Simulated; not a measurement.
# Cs3Tl2Cl9 — field gradients at the nuclei

The cell is a Materials Project structure (computed, not necessarily an observed phase).

Space group R-3c:H (No. 167); a = 12.9335, c = 18.5381 Å, γ = 120.00°.

| site | Wyckoff | site symmetry | x | y | z |
| --- | --- | --- | --- | --- | --- |
| Cs | 18e | .2 | 0.6712 | 0.6667 | 0.4167 |
| Tl | 12c | 3. | 0.0000 | 0.0000 | 0.6492 |
| Cl11 | 18e | .2 | 0.8439 | 0.0000 | 0.7500 |
| Cl17 | 36f | 1 | 0.8270 | 0.8250 | 0.5890 |

One atom of each set is listed; the run and its k-mesh use a cell of 28 atoms with edges of 9.69, 9.69, 9.69 Å.

The numbers come from a DFT calculation (r2SCAN, plane waves and PAW, scalar-relativistic, 500 eV cutoff, Γ-centred 3×3×3 k-points, Fermi–Dirac smearing 0.02 eV).

C_Q = eQV_zz/h, which is 24.18 MHz for Q = 1 b and V_zz = 10²¹ V/m²; η = (V_xx − V_yy)/V_zz.

¹³³Cs: I = 7/2, Q = -3.430 mb; ³⁵Cl: I = 3/2, Q = -81.12 mb. Quadrupole moments are those of Pyykkö's year-2017 table.

| site | atoms | first shell | V_zz (10²¹ V/m²) | η | C_Q (MHz) |
| --- | --- | --- | --- | --- | --- |
| Cs | 6 | 12 Cl at 3.66–3.83 Å | 1.28 | 0.59 | -0.106 |
| Tl | 4 | 6 Cl at 2.51–2.75 Å | 11.69 | 0.00 | – |
| Cl11 | 6 | 2 Tl at 2.75 Å, angle 86° | -9.63 | 0.16 | 18.9 |
| Cl17 | 12 | 1 Tl at 2.51 Å | 17.58 | 0.08 | -34.5 |

An axis of threefold or higher order runs through Tl, so V_zz lies along it and η is zero. At Cl11 V_zz stands upright on the plane of its two bonds (within 1°). At Cl17 V_zz points along its bond to Tl (within 1°).

Tl has no stable isotope with a ground-state quadrupole moment in the table, so no C_Q is given.

Spin–orbit coupling is left out, which by the program's warning shifts gradients at and beside heavy atoms such as Tl by some per cent, and by up to a factor of two.

Hardware: 2 threads of Intel Xeon Processor @ 2.50GHz (Skylake/Cascade Lake) (x86_64; 62 cores open to the job, memory cap 5.0 GiB, no GPU), a shared host with a load of 0.9 a core. Wall time 4.7 min, CPU time 5.6 min, peak memory 3.5 GiB.
